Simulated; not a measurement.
Relaxed structure of CHF3 on the (110) surface of W, one molecule per 28.2 Å² (the molecule's atoms stand last):

```yaml
crystal:
  lattice:
    - [5.47220, 0.00000, 0.00000]
    - [-1.82407, 5.15924, 0.00000]
    - [0.00000, 0.00000, 24.33323]
  atoms:
    - { symbol: W, position: [0.25000, 0.25000, 0.32877] }
    - { symbol: W, position: [0.25000, 0.75000, 0.32877] }
    - { symbol: W, position: [0.75000, 0.25000, 0.32877] }
    - { symbol: W, position: [0.75000, 0.75000, 0.32877] }
    - { symbol: W, position: [0.50015, 0.50000, 0.41855] }
    - { symbol: W, position: [0.49991, 0.00027, 0.41848] }
    - { symbol: W, position: [0.00005, 0.49994, 0.41847] }
    - { symbol: W, position: [0.99989, 0.00022, 0.41856] }
    - { symbol: W, position: [0.74992, 0.75011, 0.50835] }
    - { symbol: W, position: [0.74996, 0.25022, 0.50801] }
    - { symbol: W, position: [0.24988, 0.75019, 0.50765] }
    - { symbol: W, position: [0.25019, 0.25039, 0.50878] }
    - { symbol: F, position: [0.23319, 0.24406, 0.63894] }
    - { symbol: C, position: [0.12581, 0.00150, 0.66029] }
    - { symbol: F, position: [0.86551, 0.94126, 0.65927] }
    - { symbol: F, position: [0.20329, 0.00666, 0.71272] }
    - { symbol: H, position: [0.18503, 0.86158, 0.63580] }
```

Computed with DFT PBE+D3(BJ), scalar-relativistic, plane waves, PAW. Cutoff 420 eV; k points 4×4×1 on the computed 17-atom cell (Γ-centred); Gaussian smearing, width 0.10 eV; no spin polarisation. A dipole correction removes the field between periodic images along c.

The slab and the molecular layer are also computed alone at these places.

(1) How does the adsorption energy per molecule split into interaction and deformation?

(2) How much charge moves across the plane at z = 13.93 Å, midway between slab and molecule?

(3) How does the density difference (whole less rigid parts, positive where electrons gather), summed over the plane, run along c?

Spin polarisation was left out, and a magnetic state may lie lower.

Answers

(1) E_ads = -0.251 eV: interaction of the rigid parts -0.221 eV, deformation of the slab +0.010 eV, deformation of the molecule with its lateral interactions -0.040 eV.

(2) About 0.02 electrons a cell move down to the slab; half the integral of |Δρ| is 0.09 e.

(3)
```
z (Å)  Δρ (e/Å)
 6.08     0.001
 6.22     0.001
 6.49     0.001
 6.62     0.001
 6.89     0.001
 7.03     0.000
 7.30    -0.001
 7.44    -0.002
 7.71    -0.001
 7.84     0.000
 8.11     0.001
 8.25     0.000
 8.52    -0.001
 8.65    -0.002
 8.79    -0.001
 9.06     0.000
 9.19     0.000
 9.46     0.000
 9.60     0.000
 9.87     0.001
10.00     0.001
10.27     0.001
10.41     0.000
10.68    -0.001
10.81     0.000
11.09     0.000
11.22     0.000
11.49     0.000
11.63    -0.001
11.76    -0.001
12.03     0.000
12.17     0.000
12.44    -0.001
12.57     0.004
12.84     0.021
12.98     0.026
13.25     0.020
13.38     0.016
13.65     0.010
13.79     0.009
14.06     0.009
14.19     0.009
14.33     0.009
14.60     0.006
14.74     0.002
15.01    -0.014
15.14    -0.025
15.41    -0.025
15.55    -0.010
15.82    -0.015
15.95    -0.014
16.22    -0.010
16.36    -0.009
16.63    -0.004
16.76    -0.003
17.03    -0.002
17.17    -0.002
17.30    -0.001
17.57    -0.001
17.71    -0.001
17.98     0.000
18.11     0.000
18.39     0.000
18.52     0.000
18.79     0.000
18.93     0.000
19.20     0.000
19.33     0.000
19.60     0.000
19.74     0.000
```

Wall-clock times, where recorded: PBE+D3(BJ) cell relaxation, 1.4 s; PBE+D3(BJ) single point (3 runs, 5 to 17 atoms), 2.3 to 14 s each; PBE+D3(BJ) relaxation (4 runs, 5 to 17 atoms), 15 s to 8.3 min each. They ran on 4 threads of Intel Xeon 6975P-C (Granite Rapids) or Intel Xeon Platinum 8488C (Sapphire Rapids). Launch command of the longest: `dft run input.yaml --threads 4 --pin off --max-ram 10240MiB --backend cpu --events-out ev --progress --plain --runs-dir out`. This isn't a like-for-like benchmark. The hosts were shared, so the times are rough. The program was a development build.
